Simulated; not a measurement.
CdS: structures and their energies

43 relaxations of CdS ended in 13 distinct structures. Calculation: r2SCAN (plane waves to 500 eV, PAW, scalar-relativistic).

| # | space group | Pearson | type | E − E(lowest) (eV/atom) | V (Å³/atom) | gap (eV, no SOC) | coordination | runs ending here |
|---|---|---|---|---|---|---|---|---|
| 1 | P6₃mc | hP4 | wurtzite type | 0.000 | 25.40 | 1.63 | Cd 4 (tetrahedral), S 4 (tetrahedral) | 6 |
| 2 | P6₃mc | hP8 | AFLOW prototype AB_hP8_186_ab_ab (B5, as in SiC) | 0.001 | 25.39 | 1.59 | – | 5 |
| 3 | P6₃mc | hP12 | AFLOW prototype AB_hP12_186_a2b_a2b (B6, as in SiC) | 0.002 | 25.39 | 1.57 | – | 6 |
| 4 | F-43m | cF8 | zinc blende type | 0.003 | 25.38 | 1.54 | S 4 (tetrahedral), Cd 4 (tetrahedral) | 9 |
| 5 | P4₂/mnm | tP8 | AFLOW prototype AB_tP8_136_g_f (as in BeO) | 0.039 | 26.66 | 1.72 | – | 1 |
| 6 | Fm-3m | cF8 | rock salt type | 0.080 | 20.27 | 0.75 | Cd 6 (octahedral), S 6 (octahedral) | 7 |
| 7 | P6₃/mmc | hP4 | NiAs type | 0.130 | 20.58 | 1.26 | Cd 6 (octahedral), S 6 (trigonal prismatic) | 3 |
| 8 | P-6m2 | hP2 | AFLOW prototype AB_hP2_187_d_a (B_h, as in WC) | 0.302 | 20.89 | 0.12 | – | 1 |
| 9 | P6₃mc | hP4 | – | 0.317 | 31.92 | 1.42 | – | 1 |
| 10 | P4₂/mmc | tP4 | – | 0.34 | 25.91 | 0.00 | – | 1 |
| 11 | P-6m2 | hP4 | – | 0.521 | 26.01 | 0.27 | – | 1 |
| 12 | P4/mmm | tP4 | – | 0.91 | 26.62 | 0.00 | – | 1 |
| 13 | R-3m | hR4 | – | 1.17 | 26.33 | 0.00 | – | 1 |

Coordination numbers (neighbours up to the widest gap in distance over summed covalent radii, below 1.35; n+m marks a second, longer set; metal–metal contacts left out). P6₃mc, hP4, wurtzite type is the lowest of the structures calculated here, level within the accuracy with P6₃mc, hP8, AFLOW prototype AB_hP8_186_ab_ab (B5, as in SiC); P6₃mc, hP12, AFLOW prototype AB_hP12_186_a2b_a2b (B6, as in SiC).

```cif
data_Cd2S2
_chemical_formula_sum 'Cd2 S2'
_space_group_name_H-M_alt 'P63mc'
_space_group_IT_number 186
_space_group_name_Hall 'P 6c -2c'
_cell_length_a 4.16438
_cell_length_b 4.16438
_cell_length_c 6.76569
_cell_angle_alpha 90.000
_cell_angle_beta 90.000
_cell_angle_gamma 120.000
loop_
_atom_site_label
_atom_site_type_symbol
_atom_site_symmetry_multiplicity
_atom_site_Wyckoff_symbol
_atom_site_fract_x
_atom_site_fract_y
_atom_site_fract_z
_atom_site_occupancy
Cd1 Cd 2 b 0.33333 0.66667 0.49464 1
S1 S 2 b 0.33333 0.66667 0.11768 1
```

Probably no minimum, since a slightly shaken restart fell lower: P4₂/mmc, tP4 (by 0.26 eV/atom, to Fm-3m).  2 generated cells of layers, chains or molecules, poorly bound without dispersion, are left out. Structure 9, a hypothetical stack of buckled layers started from the BN (B12) type, is kept, but its layer spacing and volume are just as unreliable. Each run could gain symmetry but not lose that of its start, so entries can be saddle points. From databases, or of a type measured for this composition: P6₃mc, hP4, wurtzite type; F-43m, cF8, zinc blende type; Fm-3m, cF8, rock salt type; the others are generated cells (placed on structure types, drawn at random, substituted or restacked) that were not matched to a known phase here. Static energies at zero pressure. The runs use different k-meshes, so differences are rounded accordingly. No spin polarisation in the result. Gaps of cells over 8 atoms come from the SCF mesh and high-symmetry points alone.
